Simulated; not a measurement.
Values for one crystal, relaxed and computed with an electronic-structure code at the r²SCAN level (PAW); other levels are named.

```yaml
volume_per_atom: 23.01 Å³
electronic_character: metallic (no gap)
Bulk modulus (Birch–Murnaghan fit): 60.3 GPa
Formation energy from the elements (no fitted shifts): -0.35 eV/atom
Pressure derivative B′: 3.9
Density of states at the Fermi level: 0.60 states/eV per atom (mean over ±0.08 eV)
```

Question: Which compound is it?
(A) GdZn, CsCl type
(B) Al2Cu, I4/mcm (Al on 8h, Cu on 4a)
(C) Zn13Co, C2/m (Pearson symbol mS28)
(D) TiAl, L1₀ or tetragonal B2

Answer: A, GdZn, CsCl type

Space group Pm-3m (CsCl type). The workflow started from an entry of the Crystallography Open Database (COD). Its standing as an ambient phase is unchecked. The r²SCAN relaxation kept the symmetry of its start; whether a distortion lowers the energy is not shown. Magnetic state: ferromagnetic, chosen from 3 collinear starts compared on coarse meshes (ties went to the first, and starts can fall back to one state), not a proven ground state. The 4f shell is in the valence, and the state reached may lie above the lowest one. Other orbital occupations within this spin state were not tried. No Hubbard U is applied. The references are the lowest solids computed at this level, not always the standard phases. Spin–orbit coupling is left out wherever it is not named.

Potentials: the later of the program's two PAW sets.
